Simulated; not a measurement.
**Formation energy of ThMn, relaxed from a CuAu-type start to space group Pm-3m (read at 0.02 Å)**

Computed with an electronic-structure code (plane waves, PAW, 420 eV cutoff): PBEsol, scalar-relativistic, collinear spin, 10×10×10 k-mesh, Gaussian smearing of 0.05 eV; PAW files: the program's generated set soft_2.

The start was a prototype's sites filled with these elements, not a measured cell.

The structure is cubic, space group Pm-3m (No. 221). Conventional cell: a = 3.502 Å, b = 3.502 Å, c = 3.502 Å, α = 90.00°, β = 90.00°, γ = 90.00°. Around Th (site symmetry m-3m) lie 8 Mn at 3.03 Å. Around Mn (site symmetry m-3m) lie 8 Th at 3.03 Å. (Neighbours are counted to 15 % beyond the shortest distance.)

The elements were computed in their standard states with the same datasets, cutoff and functional (metals past bismuth relaxed, though not below 94.5 % of their measured volumes, the rest of the way estimated from pressure and bulk modulus). The compound's run is ferromagnetic, with site spin moments Th -0.21; Mn 2.75 μB. Total energies depend on the potentials used, so only differences within one code and one set of settings carry meaning.

Energy of the relaxed cell (2 atoms, smearing extrapolated to zero): -16924.206 eV. Elements, in eV/atom: Th -13056.138, Mn -3868.825.

Q: What is the formation energy?

A: [-16924.206 − (1 × -13056.138 + 1 × -3868.825)] / 2 = 0.38 eV/atom, or 37 kJ per mole of atoms.

The value is for 0 K, without zero-point energy. A positive value means that this structure is unstable even against the elements at this level.

The equation of state at this level isn't smooth, a sign that the magnetic state shifts with volume and isn't converged in the mesh. Spin–orbit coupling, which matters for such heavy elements, is left out. The run wasn't fully tested for a lower electronic state. Site moments are of spin, integrated over atomic spheres. Only parallel moments were tried, so the real magnetic order may be another.

Time and hardware: 5 of the runs behind this (inputs of 2 atoms) took 11 to 15 s of wall time each (median 14 s), on 4 threads (processor not recorded). The program was a development build.
